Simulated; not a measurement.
An input and the part of its output that reports the observables at the nuclei.

The cell is a Materials Project structure (computed, not necessarily an observed phase).

```yaml
crystal:
  lattice:
    - [4.2389289027, 2.4473467431, 8.8339899193]
    - [-4.2389289027, 2.4473467431, 8.8339899193]
    - [0.0, -4.8946934861, 8.8339899193]
  atoms:
    - { symbol: Sn, position: [0.173132, 0.173132, 0.173132] }
    - { symbol: Sn, position: [0.826868, 0.826868, 0.826868] }
    - { symbol: Sn, position: [0.428261, 0.428261, 0.428261] }
    - { symbol: Sn, position: [0.571739, 0.571739, 0.571739] }
    - { symbol: Sn, position: [0.0, 0.0, 0.0] }
    - { symbol: P, position: [0.938938, 0.179298, 0.61365] }
    - { symbol: P, position: [0.820702, 0.38635, 0.061062] }
    - { symbol: P, position: [0.38635, 0.061062, 0.820702] }
    - { symbol: P, position: [0.61365, 0.938938, 0.179298] }
    - { symbol: P, position: [0.179298, 0.61365, 0.938938] }
    - { symbol: P, position: [0.061062, 0.820702, 0.38635] }
    - { symbol: O, position: [0.726132, 0.04468, 0.09986] }
    - { symbol: O, position: [0.785363, 0.103189, 0.726281] }
    - { symbol: O, position: [0.896811, 0.273719, 0.214637] }
    - { symbol: O, position: [0.90014, 0.273868, 0.95532] }
    - { symbol: O, position: [0.83278, 0.401358, 0.558137] }
    - { symbol: O, position: [0.437239, 0.087753, 0.135928] }
    - { symbol: O, position: [0.864072, 0.562761, 0.912247] }
    - { symbol: O, position: [0.441863, 0.16722, 0.598642] }
    - { symbol: O, position: [0.598642, 0.441863, 0.16722] }
    - { symbol: O, position: [0.95532, 0.90014, 0.273868] }
    - { symbol: O, position: [0.273719, 0.214637, 0.896811] }
    - { symbol: O, position: [0.912247, 0.864072, 0.562761] }
    - { symbol: O, position: [0.5, 0.5, 0.5] }
    - { symbol: O, position: [0.087753, 0.135928, 0.437239] }
    - { symbol: O, position: [0.726281, 0.785363, 0.103189] }
    - { symbol: O, position: [0.04468, 0.09986, 0.726132] }
    - { symbol: O, position: [0.401358, 0.558137, 0.83278] }
    - { symbol: O, position: [0.558137, 0.83278, 0.401358] }
    - { symbol: O, position: [0.135928, 0.437239, 0.087753] }
    - { symbol: O, position: [0.562761, 0.912247, 0.864072] }
    - { symbol: O, position: [0.16722, 0.598642, 0.441863] }
    - { symbol: O, position: [0.09986, 0.726132, 0.04468] }
    - { symbol: O, position: [0.103189, 0.726281, 0.785363] }
    - { symbol: O, position: [0.214637, 0.896811, 0.273719] }
    - { symbol: O, position: [0.273868, 0.95532, 0.90014] }
kpoints:
  mp_grid: { grid: [3, 3, 3] }
scf:
  occupations: { method: fermi_dirac, width: 0.02 }
hamiltonian:
  xc: r2scan
  pseudopotentials: { kind: paw }
output:
  forces: true
  stress: true
  populations: true
  efg:
    quadrupole_moments_barn: { Sn: -0.132, O: -0.02558 }
    contact_densities: true
  write_density: true
  write_potential: true
  elf: true
  volumetric_format: npy
```

The quadrupole moment typed for Sn is that of the 23.9 keV Mössbauer state of ¹¹⁹Sn; the ground state has I = 1/2 and no quadrupole moment.

```sh
dft run input.yaml --threads 1 --pin off --max-ram 2560MiB --backend cpu --events-out ev --progress --plain --runs-dir out
```

Of the output, the block on the nuclei alone is shown; the set-up, the SCF iterations, energies, forces and stress are cut. One atom of each set with nearly equal values is shown.

```
--- PAW observables at the nuclei: V_zz in 10²¹ V/m², potentials from the cell's mean, atoms counted from 1 ---
  atom   1  Sn V_zz =    -2.411709   η = 0.0000   by run symmetry: allowed   C_q = +7.6976 MHz
            electrostatic potential = -8166.409043 V   contact ρ = 1235416.476262 e/Å³
  atom   3  Sn V_zz =    -0.797018   η = 0.0000   by run symmetry: allowed   C_q = +2.5439 MHz
            electrostatic potential = -8165.826712 V   contact ρ = 1235449.136148 e/Å³
  atom   5  Sn V_zz =    -2.081140   η = 0.0000   by run symmetry: allowed   C_q = +6.6425 MHz
            electrostatic potential = -8166.597666 V   contact ρ = 1235415.007681 e/Å³
  atom   6  P  V_zz =    +2.259486   η = 0.7403   by run symmetry: allowed
            electrostatic potential = -1486.842985 V   contact ρ = 15981.721049 e/Å³
  atom  12  O  V_zz =   +11.961551   η = 0.3006   by run symmetry: allowed   C_q = -7.3985 MHz
            electrostatic potential = -619.640364 V   contact ρ = 2150.793506 e/Å³
  atom  13  O  V_zz =   +10.907543   η = 0.5883   by run symmetry: allowed   C_q = -6.7466 MHz
            electrostatic potential = -619.376478 V   contact ρ = 2151.480227 e/Å³
  atom  16  O  V_zz =   +13.137597   η = 0.4786   by run symmetry: allowed   C_q = -8.1259 MHz
            electrostatic potential = -618.722641 V   contact ρ = 2151.376236 e/Å³
  atom  17  O  V_zz =   +12.629586   η = 0.1655   by run symmetry: allowed   C_q = -7.8117 MHz
            electrostatic potential = -619.631562 V   contact ρ = 2150.043652 e/Å³
  atom  24  O  V_zz =   +16.002863   η = 0.0000   by run symmetry: allowed   C_q = -9.8981 MHz
            electrostatic potential = -619.272321 V   contact ρ = 2150.208721 e/Å³
```

Hardware: 1 thread of Intel Xeon 6975P-C (Granite Rapids) (x86_64; 16 cores open to the job, memory cap 2.5 GiB, no GPU), a shared host with a load of 0.4 a core. Wall time 88 s, CPU time 88 s, peak memory 2.1 GiB.

At this cell the r2SCAN pressure is -5 GPa, so with r2SCAN the cell would shrink if it were relaxed. The entry's cell may itself be off. The largest force is 0.5 eV/Å, so the atoms aren't at the calculated equilibrium and relaxing them would move these values. Without spin–orbit coupling (the program notes it for Sn) the gradients can shift by some per cent, and by up to a factor of two, as the program warns. With these PAW files V_zz is typically within 2 to 3 % of all-electron values, but misses above 10 % occur on Sn.
